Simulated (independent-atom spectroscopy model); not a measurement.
Simulated primary fluorescence of a thick homogeneous sample (Sherman equation, xraylib cascade cross sections); no secondary enhancement or detector response. Only a fixed set of main lines is modelled (Kα, Kβ; from Sc Lℓ, Lη, Lα, Lβ1-4,6,15, Lγ1-3; from Gd Mα and Mβ, which are rough), and Siegbahn partners within 80 eV are merged at their weighted mean. Lines under 1 keV or 0.3 % are left out. Conditions: 12 keV photons, incidence 45°, take-off 45° from the surface.

Question: Which composition gives this spectrum?

```csv
energy (keV),relative intensity
1.487,75.2
1.554,1.1
1.686,2.9
1.762,1.3
1.922,100.0
1.996,52.0
2.035,0.69
2.068,17.4
2.078,0.61
2.347,1.3
```

A. YAl₂
B. YAl₃
C. YAl
D. Y₃Al₂

Answer: A. Assignments: 1.487 Al Kα1,2, 1.554 Al Kβ1,3, 1.686 Y Lℓ, 1.762 Y Lη, 1.922 Y Lα1,2, 1.996 Y Lβ1, 2.035 Y Lβ6, 2.068 Y Lβ3,4, 2.078 Y Lβ2,15, 2.347 Y Lγ2,3. In a thick sample the intensity ratios also depend on absorption in the matrix, so the composition follows only by matching a full calculation.
